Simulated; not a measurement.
YB$_{2}$:
```cif
data_B2Y
_chemical_formula_sum 'Y1 B2'
_space_group_name_H-M_alt 'P 1'
_space_group_IT_number 1
_cell_length_a 3.29662
_cell_length_b 3.29662
_cell_length_c 3.85564
_cell_angle_alpha 90.000
_cell_angle_beta 90.000
_cell_angle_gamma 120.000
loop_
_space_group_symop_operation_xyz
  'x, y, z'
loop_
_atom_site_label
_atom_site_type_symbol
_atom_site_fract_x
_atom_site_fract_y
_atom_site_fract_z
_atom_site_occupancy
Y1 Y 0.00000 0.00000 0.00000 1
B1 B 0.33333 0.66667 0.50000 1
B2 B 0.66667 0.33333 0.50000 1
```

Relaxed with PBE in a plane-wave PAW code. Indices refer to the conventional cell of P6/mmm, a = b = 3.297 Å, c = 3.856 Å, α = β = 90.00°, γ = 120.00°.

**Question.** Simulate the powder diffraction pattern (Cu Kα, λ = 1.54184 Å; lines above 1 %) up to 2θ = 90°.

**Answer.** Simulated powder pattern, Cu Kα, λ = 1.54184 Å (kinematic, ideal powder, no thermal factors, no anomalous dispersion; the 30 strongest lines at most, above 1 %, up to 2θ = 90°):

```
2θ (°)  d (Å)  I/Imax (%)         hkl
------  -----  ----------  ----------
23.07   3.856          35      (0001)
31.33   2.855          65  (1 0 -1 0)
39.27   2.294         100  (1 0 -1 1)
47.14   1.928          11      (0002)
55.77   1.648          20  (1 1 -2 0)
57.70   1.598          23  (1 0 -1 2)
61.15   1.516          16  (1 1 -2 1)
65.38   1.427         7.9  (2 0 -2 0)
70.32   1.339          17  (2 0 -2 1)
73.72   1.285         1.6      (0003)
75.96   1.253          16  (1 1 -2 2)
82.27   1.172          11  (1 0 -1 3)
84.44   1.147         8.0  (2 0 -2 2)
```

The first step of the workflow began from a Materials Project structure, measured or hypothetical; the Crystallography Open Database files this formula in space group No. 191, but the cells were not matched. Whether it is the stable phase at ambient conditions was not checked. The PBE relaxation kept the symmetry of its start; whether a distortion lowers the energy is not shown. No spin polarisation was allowed.

Potentials: the later of the program's two PAW sets.
